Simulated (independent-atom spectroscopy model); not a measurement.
**NdP₁₂Os₄: ion backscattering**

Material: NdP₁₂Os₄, density 7.998 g/cm³ (from a DFT-relaxed cell). Calculated for a thin film: kinematic factor at the mean atomic weight, Rutherford cross section in the laboratory frame with L'Ecuyer screening, area = atoms × cross section. Energy loss, isotope splitting and nuclear resonances are left out, resolution is ideal, and atoms about as light as the ion give no peak.

Input settings:

```yaml
task: "rbs"
elements: ["Nd", "P", "Os"]
counts: [1, 12, 4]
density: 7.998   # g/cm^3
ion: "H"
ion_energy: 0.3   # MeV
scattering_angle: 160   # deg
```

Conditions: 0.3 MeV ¹H ions, scattering angle 160°.

```
energy (keV)  assignment  relative intensity  kinematic factor  cross section (b/sr)
       264.4           P                12.2            0.8814                  3.42
       292.0          Nd                15.8            0.9733                  53.0
       293.9          Os               100.0            0.9797                  83.7
```
